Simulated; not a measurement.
Sc2C in space group P4/nmm (No. 129; Sc on 2a, Sc on 2c, C on 2c), r²SCAN+D4 (plane waves, PAW), all energies at zero smearing, with the estimated change up to a 700 eV cutoff added, with one set of potentials and settings (totals compare only within such a set). Cell of 6 atoms (4 Sc, 2 C): -9066.782 eV.

```json
[
 {"element": "Sc", "reference phase": "P6_3/mmc, 2 atoms in the cell", "E (eV/atom)": "-2140.6506"},
 {"element": "C", "reference phase": "P6_3/mmc, 4 atoms in the cell", "E (eV/atom)": "-251.7433"}
]
```

Formation energy per atom, worked out: (-9066.782 − 4×(-2140.6506) − 2×(-251.7433))/6 = -0.116 eV/atom (-11 kJ per mol of atoms), at 0 K, without zero-point energy or fitted corrections.

The cell is a constructed one: a structure type filled with these elements; neither database checked (COD, Materials Project) lists it. Its standing as an ambient phase is unchecked. Symmetry was held in the r²SCAN+D4 relaxation; whether a distortion lowers the energy is not shown. No spin polarisation was allowed. The references are the lowest solids computed at this level, not always the standard phases.

Potentials: the earlier of the program's two PAW sets. The files were generated under PBE; for other functionals the program regenerates the frozen cores, and for LDA and PBEsol the local potential too.
